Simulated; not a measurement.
Li (bcc (W type)) was relaxed and computed twice (plane waves, PAW), once with PBEsol and once with r²SCAN.

|  | run 1 | run 2 |
|---|---|---|
| cell | a = b = c = 3.4760 Å, α = β = γ = 90.00° | a = 3.4343 Å, b = 3.4343 Å, c = 3.4343 Å, α = 90.00°, β = 90.00°, γ = 90.00° |
| B₀ by P(V) fit (GPa) | 13.1 | 13.7 |

Q: Which run used which functional?

A: Run 1 is r²SCAN, run 2 is PBEsol.

All cells were relaxed under the symmetry of their starts (and spin orders); stability against distortions was not tested throughout.

Potentials: the earlier of the program's two PAW sets. The files were generated under PBE; for other functionals the program regenerates the frozen cores, and for LDA and PBEsol the local potential too.

The program is a plane-wave DFT code.
